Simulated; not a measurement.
SiC (rock salt), relaxed and computed with several functionals (plane waves, PAW).

```csv
functional,a (Å),ΔH_f (eV/atom),B₀ by P(V) fit (GPa)
PBE,4.055,0.53,244
r²SCAN,4.028,0.52,266
PBEsol,___,___,___
```

### Question
Fill in the missing entries.

### Answer

- PBEsol, a (Å): 4.033
- PBEsol, ΔH_f (eV/atom): 0.39
- PBEsol, B₀ by P(V) fit (GPa): 257

Not the usual ambient phase: SiC, rock salt. All cells were relaxed under the symmetry of their starts (and spin orders); stability against distortions was not tested throughout.

Potentials: the later of the program's two PAW sets.

The program is a plane-wave DFT code.

Formation energies count from the lowest solids of the elements computed at the same level, not from gases.
